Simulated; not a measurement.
Consider the following.

CeCd3:
```
CELL_PARAMETERS angstrom
      0.00000     3.65050     3.65050
      3.65050     0.00000     3.65050
      3.65050     3.65050     0.00000
ATOMIC_POSITIONS crystal
  Ce 0.00000 0.00000 0.00000
  Cd 0.50000 0.50000 0.50000
  Cd 0.75000 0.75000 0.75000
  Cd 0.25000 0.25000 0.25000
```
The run is spin-polarised.

This is the r²SCAN-relaxed structure.

Q: All from DFT-r²SCAN with PAW potentials, unless another level is named. Predict the Bader charges.

A: Ce +1.27, Cd -0.50 to -0.26 e.

Space group Fm-3m. The first step of the workflow began from a Materials Project structure, measured or hypothetical; the Crystallography Open Database copy checked does not list it. With Ce and Cd taken as one species the cell has the higher symmetry Im-3m, so it may be an ordered model of a mixed-site phase. Its standing as an ambient phase is unchecked. Symmetry was held in the r²SCAN relaxation; its stability against distortions is not shown here. The final state is ferromagnetic, chosen from 4 collinear starts compared on coarse meshes (ties went to the first, and starts can fall back to one state), not a proven ground state. The 4f shell is in the valence, and the state reached may lie above the lowest one. Other orbital occupations within this spin state were not tried. No Hubbard U is applied. Spin–orbit coupling is left out wherever it is not named.

Potentials: the later of the program's two PAW sets.
